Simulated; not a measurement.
**Calculated field gradients at the nuclei for Zn3Sb4O6F6**

The cell is a diffraction structure from the COD, its atoms then relaxed with PBE in this cell.

Space group I-43m (No. 217); a = 8.1291 Å.

```csv
site,Wyckoff,site symmetry,x,y,z
Zn,6b,-42.m,0.5000,0.0000,0.0000
Sb,8c,.3m,0.8368,0.1632,0.1632
O,12e,2.mm,0.7488,0.0000,0.0000
F,12d,-4..,0.5000,0.0000,0.2500
```

One atom of each set is listed; the run and its k-mesh use a cell of 19 atoms with edges of 7.04, 7.04, 7.04 Å.

Computed with an electronic-structure code: DFT, r2SCAN, plane waves and PAW, scalar-relativistic, 500 eV cutoff, Γ-centred 4×4×4 k-points, Fermi–Dirac smearing 0.02 eV.

Conventions: |V_zz| ≥ |V_yy| ≥ |V_xx|, η = (V_xx − V_yy)/V_zz, C_Q = eQV_zz/h.

67Zn: I = 5/2, Q = 122.0 mb; Sb-121: I = 5/2, Q = -543.0 mb; O-17: I = 5/2, Q = -25.58 mb. Nuclear quadrupole moments: year-2017 set (Pyykkö).

Q: Give the quadrupolar parameters of the distinct sites.

A: 

```
site  atoms                                      first shell  V_xx, V_yy, V_zz (10²¹ V/m²)     η  C_Q (MHz)
  Zn      3                     2 O at 2.02 Å, 4 F at 2.03 Å             1.55, 1.55, -3.11  0.00      -9.17
  Sb      4                                    3 O at 2.01 Å           19.12, 19.12, -38.2  0.00        502
   O      6                   2 Sb at 2.01 Å, 1 Zn at 2.02 Å            -1.24, -8.63, 9.86  0.75      -6.10
   F      6  2 Zn at 2.03 Å, angle 180°; also 4 Sb at 3.12 Å            -3.78, -3.78, 7.55  0.00          –
```

An axis of threefold or higher order runs through Zn, Sb and F, so V_zz lies along it and η is zero.

F has no stable isotope with a ground-state quadrupole moment in the table, so no C_Q is given.

The largest force is 0.6 eV/Å, so the atoms aren't at the calculated equilibrium and relaxing them would move these values. Without spin–orbit coupling (the program notes it for Sb) the gradients can shift by some per cent, and by up to a factor of two, as the program warns. With these PAW files V_zz is typically within 2 to 3 % of all-electron values, but misses above 10 % occur on Sb, Zn.

The run took 31 s of wall time (31 s of CPU time) and 1.2 GiB at its peak, on 1 thread of AMD EPYC 9R14 (Zen 4) (x86_64; 4 cores open to the job, memory cap 3.0 GiB, no GPU), a shared host with a load of 0.2 a core.
